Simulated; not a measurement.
# Mg₅Se and its competing phases

Computed with DFT PBE, scalar-relativistic, plane waves, PAW. All cells share a 420 eV cutoff and Γ-centred k meshes spaced at most about 0.3 Å⁻¹ (about 0.25 or finer for metals, 2π included). No spin polarisation.

Energies over the elements count from the elements' standard structures at the same level, with no fitted energy shifts.

Temperature and zero-point effects are left out. The reference form of Se is held partly by dispersion forces, which this level lacks.

The competitors are the elements and 3 reference phases of this chemical system (from databases or known types: Mg5Se, MgSe, MgSe2), relaxed at the same level; other known phases may be missing.

The candidate was reached from: random cell.

```cif
data_structure
_symmetry_space_group_name_H-M 'Cmmm'
_symmetry_Int_Tables_number 65
_cell_length_a 5.1419
_cell_length_b 9.0181
_cell_length_c 7.3260
_cell_angle_alpha 90.000
_cell_angle_beta 90.000
_cell_angle_gamma 90.000
_cell_volume 339.71
loop_
_atom_site_label
_atom_site_type_symbol
_atom_site_symmetry_multiplicity
_atom_site_Wyckoff_symbol
_atom_site_fract_x
_atom_site_fract_y
_atom_site_fract_z
_atom_site_occupancy
Mg1 Mg 8 n 0.00000 0.16710 0.29484 1
Mg2 Mg 2 c 0.50000 0.00000 0.50000 1
Se1 Se 2 a 0.00000 0.00000 0.00000 1
```

The lowest competing mixture at this composition:

| phase | space group | source | share of atoms | ΔE_f (eV/atom) |
| --- | --- | --- | --- | --- |
| Mg | - | element | 0.6667 | -0.0019 |
| MgSe | P6_3mc (No. 186) | Materials Project | 0.3333 | -1.261 |

The lowest database cell of Mg (-0.0019) lies slightly below the reference, hence the non-zero entry.

Q: What are the hull's energy here, the candidate's formation energy and its margin?

A: The hull lies at -0.422 eV/atom, the weighted sum of the last column. The candidate has -0.052 eV/atom, which is 0.37 eV/atom above it. The candidate matches no cell in the subsets of the Crystallography Open Database and the Materials Project at hand. A phase this far over the hull is unlikely to be made.
